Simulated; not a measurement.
# RbTl₃: rattling a relaxed structure

Theory: DFT PBE, scalar-relativistic, plane waves, PAW. Settings: cutoff 420 eV, Γ-centred mesh 10×10×10 on the computed 4-atom cell, Gaussian smearing of 0.10 eV; no spin polarisation.

The cell below (4 atoms, Pm-3m (No. 221)) is relaxed within its symmetry. It is a trial structure, and others of RbTl₃ can lie lower.

```
Rb Tl
1.0
     5.24733    0.00000    0.00000
     0.00000    5.24733    0.00000
     0.00000    0.00000    5.24733
Rb Tl
1 3
Cartesian
  0.0000 0.0000 0.0000
  0.0000 2.6237 2.6237
  2.6237 0.0000 2.6237
  2.6237 2.6237 0.0000
```

For the test a repeat of it with 8 atoms was strained at random by about 1.5 %, the atoms were moved at random (σ = 0.10 Å), and all was relaxed without symmetry on a coarse k mesh with 0.1 eV smearing.

The k mesh leaves about 4 meV/atom of noise in metals. Spin–orbit coupling is left out.

Q: Does it come back?

A: It doesn't return. The energy falls by 68 meV/atom on that mesh, the volume changes by +10.5 %, and the end has space group P-1 (No. 2) at a loose tolerance.

Cost: 3 runs of about 13 core-minutes in all, on Intel Xeon Platinum 8375C (Ice Lake) (shared hosts).